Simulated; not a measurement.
The cell whose phonons are given is a generated cell of MoPt: the first start was made by placing the elements on the sites of a structure type, and the end was not matched to a known phase here, so it may be hypothetical.

Phonons of a relaxed structure of MoPt by density-functional perturbation theory (low response-accuracy setting, no LO–TO term) at Γ and zone-boundary points with q components 0 or ½ of the primitive reciprocal vectors. Calculation: PBEsol (plane waves to 420 eV, PAW, scalar-relativistic). Γ-centred k-mesh 18×18×12, Fermi–Dirac smearing 0.05 eV. The values are rounded to 5 cm⁻¹; in metals and narrow-gap cells they move by 10 % and more with mesh and smearing.

```
CELL_PARAMETERS angstrom
      2.69687     0.00000     0.00000
      0.00000     2.69687     0.00000
      0.00000     0.00000     4.09736
ATOMIC_POSITIONS crystal
  Mo 0.50000 0.50000 0.50000
  Pt 0.00000 0.00000 0.00000
```

Space group P4/mmm (No. 123), AFLOW prototype AB_tP2_123_a_d (L1_0, as in CuAu).

| q | wavenumbers (cm⁻¹; i marks imaginary) |
|---|---|
| Γ | 0 (×3), 135 (×2), 190 |
| X (½, 0, 0) | 100, 120, 135 (×2), 190, 205 |
| M (½, ½, 0) | 70 (×2), 90, 170, 175 (×2) |
| Z (0, 0, ½) | 95 (×2), 130, 135 (×2), 250 |

No instability shows at these points (nothing beyond 15i cm⁻¹, the threshold used here). Other wavevectors were not sampled, so this does not prove stability.

No spin polarisation in the result.
